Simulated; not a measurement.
LiBeSb:
Space group P6₃mc (No. 186); a = b = 4.161 Å, c = 6.771 Å, α = β = 90.00°, γ = 120.00°

| atom | site | symmetry | x | y | z |
|---|---|---|---|---|---|
| Li | 2a | 3m. | 0.0000 | 0.0000 | 0.1546 |
| Be | 2b | 3m. | 0.3333 | 0.6667 | 0.0060 |
| Sb | 2b | 3m. | 0.3333 | 0.6667 | 0.3894 |

Relaxed with r²SCAN.

### Question
Tabulate the valence density and the electron localisation function along the shortest Be–Sb contact (2.53 Å), the unnamed program at the r²SCAN level (PAW).

### Answer


| distance from Be (Å) | density (e/Å³) | ELF |
|---|---|---|
| 0.25 | 0.10 | 0.00 |
| 0.38 | 0.15 | 0.03 |
| 0.51 | 0.21 | 0.20 |
| 0.63 | 0.25 | 0.52 |
| 0.76 | 0.27 | 0.75 |
| 0.89 | 0.29 | 0.83 |
| 1.01 | 0.32 | 0.85 |
| 1.14 | 0.35 | 0.83 |
| 1.26 | 0.41 | 0.75 |
| 1.39 | 0.49 | 0.60 |
| 1.52 | 0.61 | 0.45 |
| 1.64 | 0.83 | 0.35 |
| 1.77 | 1.35 | 0.26 |
| 1.90 | 2.63 | 0.15 |
| 2.02 | 5.34 | 0.05 |
| 2.15 | 9.96 | 0.01 |
| 2.28 | 15.87 | 0.00 |

The density is the valence pseudo-density with augmentation charge, so density and ELF within about 1 Å of a nucleus are not all-electron values.

Space group P6_3mc. The workflow started from a Materials Project entry (that database holds measured and hypothetical structures alike); the Crystallography Open Database files this formula in space group No. 186, but the cells were not matched. Its standing as an ambient phase is unchecked. Symmetry was held in the r²SCAN relaxation; of distortions, only those at the zone centre were tested. Spin–orbit coupling is left out wherever it is not named.

Potentials: the later of the program's two PAW sets.
